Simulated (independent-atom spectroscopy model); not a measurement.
X-ray reflectivity of LiF / SiC

Model calculation of the specular X-ray reflectivity by Parratt recursion with Névot-Croce roughness and Henke factors; no beam divergence or background; θ is the grazing angle of incidence, not 2θ. Photon energy 17479.3 eV; layers from the top.

```
layer  density (g/cm³)  thickness (nm)  roughness of its top (nm)
  LiF             2.26            20.5                       0.95
  SiC             3.21       substrate                       0.27
```

```
θ (°)  log₁₀ R
 0.07     0.00
 0.09     0.00
 0.11    -0.02
 0.13    -0.79
 0.15    -1.35
 0.17    -2.64
 0.19    -2.53
 0.21    -2.17
 0.23    -2.36
 0.25    -3.05
 0.27    -4.18
 0.29    -3.12
 0.31    -3.00
 0.33    -3.29
 0.35    -4.23
 0.37    -4.42
 0.39    -3.71
 0.41    -3.67
 0.43    -4.03
 0.45    -5.17
 0.47    -4.73
 0.49    -4.23
 0.51    -4.24
 0.53    -4.63
 0.55    -5.46
 0.57    -5.02
 0.59    -4.69
 0.61    -4.74
 0.63    -5.09
 0.65    -5.53
 0.67    -5.29
 0.69    -5.10
 0.71    -5.17
 0.73    -5.44
 0.75    -5.65
 0.77    -5.54
 0.79    -5.45
 0.81    -5.53
 0.83    -5.71
 0.85    -5.82
 0.87    -5.79
 0.89    -5.77
 0.91    -5.83
 0.93    -5.95
 0.95    -6.02
 0.97    -6.03
 0.99    -6.04
 1.01    -6.10
 1.03    -6.18
 1.05    -6.23
 1.07    -6.26
 1.09    -6.29
 1.11    -6.34
 1.13    -6.40
 1.15    -6.45
 1.17    -6.48
 1.19    -6.52
 1.21    -6.57
 1.23    -6.62
 1.25    -6.66
```

The reflectivity stays below one half from 0.13° on. Away from its ends the grid shows 8 minima deeper than 0.02 in log₁₀ R, and log₁₀ R is -6.7 at 1.25°.
